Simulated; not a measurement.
Given:

HgI$_{2}$:
```cif
data_Hg2I4
_chemical_formula_sum 'Hg2 I4'
_space_group_name_H-M_alt 'P 1'
_space_group_IT_number 1
_cell_length_a 4.42190
_cell_length_b 4.42190
_cell_length_c 13.90812
_cell_angle_alpha 90.000
_cell_angle_beta 90.000
_cell_angle_gamma 115.262
loop_
_space_group_symop_operation_xyz
  'x, y, z'
loop_
_atom_site_label
_atom_site_type_symbol
_atom_site_fract_x
_atom_site_fract_y
_atom_site_fract_z
_atom_site_occupancy
Hg1 Hg 0.34612 0.65388 0.99900 1
Hg2 Hg 0.65388 0.34612 0.49900 1
I1 I 0.39870 0.60130 0.36658 1
I2 I 0.60130 0.39870 0.86658 1
I3 I 0.91003 0.08997 0.63114 1
I4 I 0.08997 0.91003 0.13114 1
```

This is the r²SCAN+D4-relaxed structure.

Question: All from the unnamed program at the r²SCAN+D4 level (PAW), unless another level is named. Estimate the hole effective mass.

Answer: 0.57, 1.0, 1.4 mₑ (principal values).

Question: What about the weight of the conduction-edge state by species (Voronoi cells)?

Answer: I 64 %, Hg 36 %.

Question: And the weight of the valence-edge state by species (Voronoi cells)?

Answer: I 89 %, Hg 11 %.

Space group Cmc2_1. The workflow started from a Materials Project entry (that database holds measured and hypothetical structures alike); the Crystallography Open Database files this formula in space group No. 36, but the cells were not matched. Its standing as an ambient phase is unchecked. The cell was relaxed with r²SCAN+D4 under the symmetry of its start; whether a distortion lowers the energy is not shown. Spin–orbit coupling is left out wherever it is not named.

Potentials: the later of the program's two PAW sets.

Edges and masses are those of Kohn–Sham bands, whose gap is no quasiparticle gap.
